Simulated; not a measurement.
Ni$_{3}$Pb$_{2}$Se$_{2}$:
```xyz
7
Lattice="2.8300 1.6339 4.7703 -2.8300 1.6339 4.7703 0.0000 -3.2678 4.7703" Properties=species:S:1:pos:R:3 pbc="T T T"
Ni     0.0000    -1.6339     2.3852
Ni     1.4150     0.8169     2.3852
Ni    -1.4150     0.8169     2.3852
Se     0.0000     0.0000     3.9804
Se     0.0000     0.0000    10.3305
Pb     0.0000     0.0000     7.1555
Pb     0.0000     0.0000     0.0000
```

Relaxed with r²SCAN. Special points in fractions of this cell's reciprocal vectors: Γ (0.000, 0.000, 0.000); T (0.500, 0.500, 0.500); H2 (0.755, 0.245, 0.500); H0 (0.500, -0.245, 0.245); L (0.500, 0.000, 0.000); S0 (0.372, -0.372, 0.000); S2 (0.628, 0.000, 0.372); F (0.500, 0.000, 0.500).

Q: List the band energies nearest the Fermi level at these points for r²SCAN (plane waves, PAW).

A: In eV from the Fermi level; about four levels below and three above (degenerate sets whole), none deeper than 8.9 eV; points with the same levels are listed once.

```json
[
 {"k": "Γ", "below": "-0.50 -0.14 -0.12 -0.12", "above": "3.60 3.60 3.66 3.66"},
 {"k": "T", "below": "-0.22 -0.22 -0.06 -0.06", "above": "0.06 2.34 3.26 3.26"},
 {"k": "H2", "below": "-0.99 -0.93 -0.40 -0.25", "above": "1.43 2.16 2.52"},
 {"k": "L", "below": "-1.03 -0.76 -0.43 -0.15", "above": "0.24 1.57 2.04"},
 {"k": "S0", "below": "-0.95 -0.81 -0.58 -0.37", "above": "1.54 1.68 2.14"},
 {"k": "F", "below": "-1.01 -0.87 -0.48 -0.23", "above": "0.78 1.97 2.35"}
]
```

Space group R-3m. The workflow started from an entry of the Crystallography Open Database (COD). Whether it is the stable phase at ambient conditions was not checked. The cell was relaxed with r²SCAN under the symmetry of its start; whether a distortion lowers the energy is not shown. The workflow began spin-polarised and lost its moments. Spin–orbit coupling is left out wherever it is not named.

Potentials: the later of the program's two PAW sets.
